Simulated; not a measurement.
Input:

YN (rock salt)

```
YN
1.0
    0.00000     4.85616     4.85616
    2.42808     0.00000     2.42808
    2.42808     2.42808     0.00000
Y N
2 2
Direct
  0.00000   0.00000   0.00000
  0.50000   0.00000   0.00000
  0.25000   0.50000   0.50000
  0.75000   0.50000   0.50000
```

A phonon eigenvector at L = (0.5, 0.0, 0.0) is frozen into this cell: atom i moves by Q times the vector below, so Q is the largest atomic displacement, in Å. The cell is held. It is one choice among 2 degenerate patterns. (q is in reciprocal vectors of the primitive cell; the cell shown is doubled to hold the pattern.)

```tsv
atom	x	y	z
N3	-0.285	0.520	-0.805
N4	0.285	-0.520	0.805
```

Atoms not listed stay in place.

All values below come from PBEsol (plane waves to 420 eV, PAW, scalar-relativistic). k mesh 6×12×12 (Γ-centred), Fermi-Dirac smearing 0.05 eV. Energies are smeared free energies. The relaxation of YN began in P3_121 and ended in this group. YN is run without spin polarisation. YN was relaxed with its symmetry unable to fall. ΔE is measured from the undisplaced structure.

The scan covers Q from -0.100 to 0.100 Å in 13 points.

Problem. Which space group does the distorted structure have?

Solution. P-1 (No. 2), lowered from Fm-3m.

Problem. Is this a single well or a double well?

Solution. A single well with its minimum at or next to zero displacement.

Problem. What is the energy change at Q = 0.100 Å?

Solution. 75.2 meV/cell.

Problem. What harmonic wavenumber does the curvature at Q = 0 give?

Solution. 381 cm⁻¹.

(For displaced atoms, the force is minus the slope of the energy, and its curvature is a force constant, which sets phonon frequencies.)
